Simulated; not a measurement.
## Metals for microwave surfaces, plasmonics and heat sinking

A short materials screen. Surface loss at microwave frequencies, Drude damping in the near infrared and electronic heat conduction all follow from the resistivity and the plasma energy of a metal.

fcc Al serves as the reference. Frequency 10 GHz, photon energy 1.0 eV, T = 300 K, Lorenz number 2.44×10⁻⁸ WΩ/K². All rows are cubic metals, run without spin polarisation.

### Data

Computed with a plane-wave PAW program. resistivity, plasma energy, N(E_F): PBEsol, Boltzmann equation with harmonic phonons, 300 K, mean over directions.

The figures follow from the printed values by these rules: R_s = √(πfμ₀ρ) = 6.283 mΩ × √(f ρ); ħγ = ħε₀ω_p²ρ = 0.1345 meV × (ħω_p)² ρ; quality = ω/γ; κ_e = L₀T/ρ = 732/ρ.

| crystal | ρ (μΩ·cm) | ħω_p (eV) | N(E_F) (states/eV/atom) | surface resistance (mΩ) | damping ħγ (meV) | Drude quality | electronic κ (W/(m·K)) |
|---|---|---|---|---|---|---|---|
| LiHg (CsCl type) | 8.8 | 8.4 | 0.30 | 59 | 83.5 | 12 | 83 |
| LuHg (CsCl type) | 25 | 5.0 | 0.63 | 99 | 84.1 | 12 | 29 |
| PtHg4 (Im-3m, cI10) | 21 | 3.4 | 0.24 | 91 | 32.7 | 31 | 35 |
| fcc Al, reference | 2.3 | 12.4 | 0.40 | 30 | 47.6 | 21 | 320 |

Not checked to be the ambient phase: LiHg (CsCl type); LuHg (CsCl type); PtHg4 (Im-3m, cI10). Spin–orbit coupling is left out unless named.

### Worked example

Worked for LuHg (CsCl type):

R_s = 6.283 × √(10 × 25) = 99 mΩ; ħγ = 0.1345 × 5.0² × 25 = 84.1 meV; Drude quality: 1000/84.1 = 12; κ_e = 732/25 = 29 W/(m·K).

### Result

In order of Drude quality, highest first: PtHg4 (Im-3m, cI10) (31 ± 5.8), fcc Al (21 ± 3.9), LiHg (CsCl type) (12 ± 2.2) ≈ LuHg (CsCl type) (12 ± 2.2). The ± follows from allowances picked for this note (resistivity 12 %, plasma energy 4 %, 12 % for the model), carried to first order and added in quadrature; ≈ joins neighbours closer than their two ± added in quadrature. 1 of the 3 others clearly beat the reference on this figure.

Wanted are high Drude quality and high plasma energy; no other row betters these on both counts: fcc Al (21, 12.4); PtHg4 (Im-3m, cI10) (31, 3.4). The reference is on the front.

### Caveats

Only phonon scattering is included, so films lose more. Interband absorption, often the larger optical loss, is outside the Drude quality. Resistivities move by up to 12 % from half the mesh. The rows are a sample of cubic metals; oxides, V to Ni (no spin in these runs) and Tl, Pb, Bi were not drawn. Limits of the draw: cubic metals without O, V to Ni, Tl, Pb or Bi. As a rule kept out of such tables: 4f compounds, open-shell compounds run without a Hubbard term, cells found unstable in the tests at hand, cells close to a higher symmetry, and runs set to a pressure or over 12 % in volume from the crystal's fullest run.
